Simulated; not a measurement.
A starting guess for ZnS:

```xyz
4
Lattice="3.6993 0.0000 0.0000 -1.8497 3.2037 0.0000 0.0000 0.0000 5.1559" Properties=species:S:1:pos:R:3 pbc="T T T"
Zn     0.0000     0.0000     0.0000
Zn     0.0000     0.0000     2.5780
S      0.0000     2.1358     1.2890
S      1.8497     1.0679     3.8670
```

Problem. What pressure does the unnamed program at the PBE level (PAW) find here?

Solution. 11.4 GPa.

Problem. Cell and atoms are relaxed under the start's symmetry. What changes?

Solution. The volume grows by 10.1 % and the energy changes by -137 meV/atom; space group P6_3/mmc. Structure at the end of this first relaxation, on a coarse k-mesh:
```xyz
4
Lattice="3.6252 0.0000 0.0000 -1.8126 3.1395 0.0000 0.0000 0.0000 5.9121" Properties=species:S:1:pos:R:3 pbc="T T T"
Zn     0.0000     0.0000     0.0000
Zn     0.0000     0.0000     2.9561
S      0.0000     2.0930     1.4780
S      1.8126     1.0465     4.4341
```

The cell is a constructed one: a structure type filled with these elements; neither database checked (COD, Materials Project) lists it. It is not the phase usual at ambient conditions (space group No. 186, 216). Symmetry was held in the PBE relaxation; its stability against distortions is not shown here.

Potentials: the later of the program's two PAW sets.
